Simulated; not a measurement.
AgI (wurtzite, space group No. 186) at seven volumes, plane-wave PAW PBEsol, shape and atoms relaxed at each. One row is withheld.

```csv
V (Å³/atom),P (GPa)
30.532,?
31.538,2.49
32.545,1.13
33.551,0.00
34.558,-0.93
35.565,-1.70
36.571,-2.33
```

Q: Fit the shown pressures and predict the withheld one.

A: Third-order Birch–Murnaghan: P = (3/2)B₀(x^(7/2) − x^(5/2))[1 + (3/4)(B′ − 4)(x − 1)] with x = (V₀/V)^(2/3). Least squares on the six rows gives V₀ = 33.552 Å³/atom, B₀ = 34.08 GPa, B′ = 5.36. At V = 30.532, x = 1.0649 and P = 4.14 GPa. The run itself gave 4.14 GPa.

Space group P6_3mc (wurtzite). The PBEsol relaxation kept the symmetry of its start. No spin polarisation was allowed. Scalar-relativistic: spin–orbit coupling is off unless named, which matters more the heavier the elements.

Potentials: the earlier of the program's two PAW sets. The files were generated under PBE; for other functionals the program regenerates the frozen cores, and for LDA and PBEsol the local potential too.
